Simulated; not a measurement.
Relaxation of a generated trial cell of ZrC in the AFLOW prototype AB_tI8_141_a_b ("40", as in NbP); 4 atoms in the cell, which starts as I4₁/amd, origin choice 1 (No. 141), tI8; a = 3.127 Å, b = 3.127 Å, c = 10.703 Å, α = 90.00°, β = 90.00°, γ = 90.00°. Calculation: PBE (plane waves to 420 eV, PAW, scalar-relativistic). Γ-centred k-mesh 10×10×10 on the run's cell (coarser than for final values), Fermi–Dirac smearing 0.05 eV. This is the first round of the run.

The optimiser's lines from the output (shortened; P is positive under compression):

```
relax step   1: F+E_penalty+E_count = -8868.63357621 eV  Δ(F+E_penalty+E_count) = +0.000e0 eV  max|allowed force component| = 4.120e-18 eV/Å  Δτ_max = 0.0000 Å  P = +23.754 GPa  Ω = 52.339 Å³  (6 SCF iters, dr2 threshold 1.00e-7 eV, accepted)
relax step   2: F+E_penalty+E_count = -8869.03570003 eV  Δ(F+E_penalty+E_count) = -4.021e-1 eV  max|allowed force component| = 1.952e-18 eV/Å  Δτ_max = 0.0000 Å  P = -2.281 GPa  Ω = 59.461 Å³  (6 SCF iters, dr2 threshold 4.00e-7 eV, accepted)
relax step   3: F+E_penalty+E_count = -8869.04733217 eV  Δ(F+E_penalty+E_count) = -1.163e-2 eV  max|allowed force component| = 1.388e-17 eV/Å  Δτ_max = 0.0000 Å  P = -0.185 GPa  Ω = 59.554 Å³  (6 SCF iters, dr2 threshold 4.00e-7 eV, accepted)
relax step   4: F+E_penalty+E_count = -8869.04759620 eV  Δ(F+E_penalty+E_count) = -2.640e-4 eV  max|allowed force component| = 5.855e-18 eV/Å  Δτ_max = 0.0000 Å  P = -0.012 GPa  Ω = 59.419 Å³  (4 SCF iters, dr2 threshold 1.53e-7 eV, accepted)
relax step   5: F+E_penalty+E_count = -8869.04761023 eV  Δ(F+E_penalty+E_count) = -1.403e-5 eV  max|allowed force component| = 1.388e-17 eV/Å  Δτ_max = 0.0000 Å  P = +0.000 GPa  Ω = 59.408 Å³  (4 SCF iters, dr2 threshold 1.07e-9 eV, accepted)
relax step   6: F+E_penalty+E_count = -8869.06205417 eV  Δ(F+E_penalty+E_count) = -1.444e-2 eV  max|allowed force component| = 1.388e-17 eV/Å  Δτ_max = 0.0000 Å  P = +0.266 GPa  Ω = 59.408 Å³  stress off target by 3.42e-1 GPa  SCF on the basis re-selected at this cell (its energy is not comparable with the rows above)  (6 SCF iters)
relax step   7: F+E_penalty+E_count = -8869.06206912 eV  Δ(F+E_penalty+E_count) = -1.494e-5 eV  max|allowed force component| = 8.674e-18 eV/Å  Δτ_max = 0.0000 Å  P = +0.011 GPa  Ω = 59.609 Å³  (4 SCF iters, dr2 threshold 2.93e-7 eV, accepted)
relax step   8: F+E_penalty+E_count = -8869.06205729 eV  Δ(F+E_penalty+E_count) = +1.183e-5 eV  max|allowed force component| = 4.120e-18 eV/Å  Δτ_max = 0.0000 Å  P = +0.000 GPa  Ω = 59.622 Å³  (4 SCF iters, dr2 threshold 1.17e-9 eV, accepted)
relax step   9: F+E_penalty+E_count = -8869.06227393 eV  Δ(F+E_penalty+E_count) = -2.166e-4 eV  max|allowed force component| = 4.337e-18 eV/Å  Δτ_max = 0.0000 Å  P = +0.002 GPa  Ω = 59.622 Å³  stress off target by 5.13e-3 GPa  SCF on the basis re-selected at this cell (its energy is not comparable with the rows above)  (5 SCF iters)
```

From the first to the last row the energy changes by -0.11 eV/atom and the volume by +13.9 %. The last row is marked as not comparable with the walk above it, whose basis was carried along; it does compare with step 1, since both stand on a basis selected at the nominal cutoff for their own cell.

Later rounds, restarted from the end of this one on a renewed k-mesh, logged 4 more steps and released under 0.01 eV/atom more. The final structure after all rounds: I4₁/amd, origin choice 1 (No. 141), tI8, AFLOW prototype AB_tI8_141_a_b ("40", as in NbP); a = b = 3.232 Å, c = 11.409 Å, α = β = γ = 90.00°. Between re-selections the logged energies stand on a plane-wave basis carried along with the cell. No spin polarisation in the result.

The run could not lower the symmetry of its start; a shaken copy of this end point relaxes with PBE to Fm-3m (No. 225), 0.98 eV/atom lower.

The relaxed structure here is a generated cell of ZrC: the first start was made by placing the elements on the sites of a structure type, and the end was not matched to a known phase here, so it may be hypothetical. Known forms of ZrC include space group No. 225.
